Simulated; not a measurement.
A starting guess for CaO:

```
CELL_PARAMETERS angstrom
      0.00000     2.59382     2.59382
      2.59382     0.00000     2.59382
      2.59382     2.59382     0.00000
ATOMIC_POSITIONS crystal
  Ca 0.00000 0.00000 0.00000
  O  0.25000 0.25000 0.25000
```

### Question
What pressure does PBEsol (plane waves, PAW) find here?

### Answer
-0.4 GPa.

### Question
Cell and atoms are relaxed under the start's symmetry. What changes?

### Answer
The volume shrinks by 0.4 % and the energy changes by 0 meV/atom; space group F-43m. Structure at the end of this first relaxation, on an 8×8×8 k-mesh:
```
CELL_PARAMETERS angstrom
      0.00000     2.59002     2.59002
      2.59002     0.00000     2.59002
      2.59002     2.59002     0.00000
ATOMIC_POSITIONS crystal
  Ca 0.00000 0.00000 0.00000
  O  0.25000 0.25000 0.25000
```

The start of the workflow was typed in or built on a structure type; neither database checked (COD, Materials Project) lists it. It is not the phase usual at ambient conditions (space group No. 225). Symmetry was held in the PBEsol relaxation; whether a distortion lowers the energy is not shown.

Potentials: the earlier of the program's two PAW sets. The files were generated under PBE; for other functionals the program regenerates the frozen cores, and for LDA and PBEsol the local potential too.
